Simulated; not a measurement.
An input:

Input:
```yaml
crystal:
  lattice:
    - [5.2913328207, 0.0, 0.0]
    - [-2.6456664104, 4.5824286426, 0.0]
    - [0.0, 0.0, 4.9309239675]
  atoms:
    - { symbol: Ta, position: [0.6669854237, 0.6669854237, 0.7531536851] }
    - { symbol: Ta, position: [0.3330145763, 0.3330145763, 0.2468463149] }
    - { symbol: Ta, position: [0.3330145763, 0.0, 0.7531536851] }
    - { symbol: Ta, position: [0.6669854237, 0.0, 0.2468463149] }
    - { symbol: Ta, position: [0.0, 0.3330145763, 0.7531536851] }
    - { symbol: Ta, position: [0.0, 0.6669854237, 0.2468463149] }
    - { symbol: N, position: [0.6666666667, 0.3333333333, 0.5] }
    - { symbol: N, position: [0.3333333333, 0.6666666667, 0.5] }
    - { symbol: N, position: [0.0, 0.0, 0.0] }
kpoints:
  mp_grid: { grid: [9, 9, 8] }
  band_path:
    path:
      - [[0.0, 0.0, 0.0], [0.5, 0.0, 0.0], [0.3333333333, 0.3333333333, 0.0], [0.0, 0.0, 0.0], [0.0, 0.0, 0.5], [0.5, 0.0, 0.5], [0.3333333333, 0.3333333333, 0.5], [0.0, 0.0, 0.5]]  # Γ-M-K-Γ-A-L-H-A
      - [[0.5, 0.0, 0.5], [0.5, 0.0, 0.0]]  # L-M
      - [[0.3333333333, 0.3333333333, 0.5], [0.3333333333, 0.3333333333, 0.0], [0.3333333333, 0.3333333333, -0.5]]  # H-K-H_2
    npoints: 11
hamiltonian:
  xc: r2scan
  pseudopotentials: { paw: { folder: ./paw }, kind: paw }
scf:
  n_extra_bands: 18
  convergence: { dr2_threshold: 0.0000000001 }
  occupations: { method: gaussian, width: 0.05 }
checkpoint: { write: metal.run }
output:
  forces: true
  stress: true
  eigenvalues: true
  cutoff_correction: 700 eV
  dos:
    e_range: [-15.0, 12.0]
    de: 0.05
    nscf_kmesh: { grid: [14, 14, 13] }
    projected: { site_lists: { cell: [N, Ta] } }
```

Task: How many symmetry operations and irreducible k-points will the run report?

Result: 12 operations, 81 of 648 k-points.

Task: With a cutoff of 500 eV, how many plane waves at Γ?

Result: 3005.

It took about 4 core-minutes (a rough figure) on shared server cores.

Space group P-31m. The first step of the workflow began from a Materials Project structure, measured or hypothetical; the Crystallography Open Database copy checked does not list it. Whether it is the stable phase at ambient conditions was not checked. The r²SCAN relaxation kept the symmetry of its start; whether a distortion lowers the energy is not shown. The run is not spin-polarised. With an odd number of electrons in the cell and no spin polarisation, the count alone makes it a metal. Scalar-relativistic: spin–orbit coupling is off unless named, which matters more the heavier the elements.

Potentials: the earlier of the program's two PAW sets. The files were generated under PBE; for other functionals the program regenerates the frozen cores, and for LDA and PBEsol the local potential too.

The program is a plane-wave DFT code.
